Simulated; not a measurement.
Re:
```
CELL_PARAMETERS angstrom
      1.36974     0.79082     6.61932
     -1.36974     0.79082     6.61932
      0.00000    -1.58163     6.61932
ATOMIC_POSITIONS crystal
  Re 0.00000 0.00000 0.00000
  Re 0.22216 0.22216 0.22216
  Re 0.77784 0.77784 0.77784
```

Relaxed with LDA. Special points in fractions of this cell's reciprocal vectors: Γ (0.000, 0.000, 0.000); T (0.500, 0.500, 0.500); H2 (0.824, 0.176, 0.500); H0 (0.500, -0.176, 0.176); L (0.500, 0.000, 0.000); S0 (0.338, -0.338, 0.000); S2 (0.662, 0.000, 0.338); F (0.500, 0.000, 0.500).

Question: List the band energies nearest the Fermi level at these points for plane-wave PAW LDA.

Answer: In eV from the Fermi level; about four levels below and three above (degenerate sets whole), none deeper than 8.9 eV; points with the same levels are listed once.

| k | below | above |
|---|---|---|
| Γ | -1.63 -1.63 -1.21 -1.21 | 0.56 0.56 2.69 2.69 |
| T | -1.68 -1.68 -1.31 -1.31 | 0.73 1.14 1.14 |
| H2 | -2.29 -2.18 -2.16 -0.15 | 0.25 1.97 3.23 |
| L | -2.14 -2.13 -1.50 -0.25 | 1.91 1.99 2.00 |
| S0 | -2.27 -2.22 -2.20 -0.14 | 0.25 1.97 3.22 |
| F | -1.04 -0.99 -0.97 -0.61 | 1.69 4.05 4.21 |

Space group R-3m (9R (Sm type)). The first step of the workflow began from a Materials Project structure, measured or hypothetical; the Crystallography Open Database copy checked does not list it. It is not the phase usual at ambient conditions (space group No. 194). Symmetry was held in the LDA relaxation; of distortions, only those at the zone centre were tested. The run is not spin-polarised. Spin–orbit coupling is left out wherever it is not named.

Potentials: the later of the program's two PAW sets.
